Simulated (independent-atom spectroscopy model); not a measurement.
# Photoelectron survey of Be

Material: Be, density 1.85 g/cm³ (nominal value). Peak areas are calculated for a homogeneous solid (computed cross sections, dipole angular factors, TPP-2M paths, tabulated binding energies of the elements, no chemical shifts). The TPP-2M gap parameter is set to 0, which shortens the paths if the solid is an insulator. At this photon energy non-dipole terms are ignored and TPP-2M is extrapolated. Listed are full shells bound by more than 14 eV, with kinetic energy above 150 eV and area above 1 % of the strongest (a doublet is listed only if both partners pass the cuts on binding and kinetic energy, and then whole if its stronger partner passes 1 %); Auger lines and the 2s levels of N, O and F are left out, and shallow levels are bands in real solids.

Input settings:

```yaml
task: "xps"
elements: ["Be"]
counts: [1]
density: 1.85   # g/cm^3
photon_energy: 9251.7   # eV
source_analyser_angle: 54.7   # deg
valence_electrons: 2
tpp_gap_parameter: 0.0   # eV
```

Conditions: photon energy 9251.7 eV, 54.7° between source and analyser.

Peaks as binding energy (eV) (assignment, relative intensity): 111.5 (Be 1s, 100.0).
